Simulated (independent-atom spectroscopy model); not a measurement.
Calculated: angle-resolved photoelectron peak ratio of a uniform film on a substrate, with effective attenuation lengths from TPP-2M inelastic mean free paths (nominal band gaps) corrected for elastic scattering by the single-scattering albedo, Dirac-Hartree-Slater cross sections, magic-angle geometry in the dipole approximation. Angles are from the surface normal. Film SiO₂ (2 g/cm³) on SrTiO₃ (5.12 g/cm³), photon energy 1486.7 eV, peaks Si 2s (film) and Ti 2p3/2 (substrate).

Attenuation lengths: 3.56 nm for the film peak in the film, 2.85 nm for the substrate peak in the film and 1.69 nm in the substrate.

Problem. The model is R = R∞·[1 − exp(−d/(L_f cos θ))]/exp(−d/(L_s cos θ)), with L_f and L_s the lengths of the film and substrate peaks in the film, and R∞ = 0.4709 the ratio of the two bulk signals. How thick is the film?

```
emission angle (°)  film/substrate ratio
                 0                  1.56
                10                  1.61
                20                  1.78
                30                  2.12
                40                  2.82
                45                  3.44
                50                  4.43
                55                  6.13
```

Solution. d = 4.4 nm. At normal emission 1 − exp(−d/L_f) = 0.710 and exp(−d/L_s) = 0.214, which gives R ≈ 1.56.
